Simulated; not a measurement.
**How far is this Mo3Au from the hull?**

The calculation used an electronic-structure code, DFT PBE, scalar-relativistic, plane waves, PAW. All cells share a 420 eV cutoff and Γ-centred k meshes spaced at most about 0.3 Å⁻¹ (about 0.25 or finer for metals, 2π included). No spin polarisation.

Energies over the elements count from the elements' standard structures at the same level, with no fitted energy shifts.

All energies are static (0 K, no zero-point motion). Spin–orbit coupling, which can matter for Au, is left out.

The only competitors are the elements: no database compound of this system was among the rivals.

The candidate was reached from: YPd3 type (Pm-3m).

```
Mo Au
1.0
     3.99747    0.00000    0.00000
     0.00000    3.99747    0.00000
     0.00000    0.00000    3.99747
Mo Au
3 1
Direct
  0.00000 0.50000 0.50000
  0.50000 0.00000 0.50000
  0.50000 0.50000 0.00000
  0.00000 0.00000 0.00000
```

Q: Is it stable, and against what?

A: Not stable. Its formation energy is 0.164 eV/atom. The lowest competing mixture at this composition is this:

```
phase  space group   source  share of atoms  ΔE_f (eV/atom)
   Mo            -  element          0.7500           0.000
   Au            -  element          0.2500         -0.0026
```

The lowest database cell of Au (-0.0026) lies slightly below the reference, hence the non-zero entry.

The mixture lies at -0.001 eV/atom, and the candidate lies 165 meV/atom above it. The candidate matches no cell in the subsets of the Crystallography Open Database and the Materials Project at hand. It is metastable at best. Whether it is a true minimum wasn't tested by phonons. It has the Cu3Au (L1_2) type.
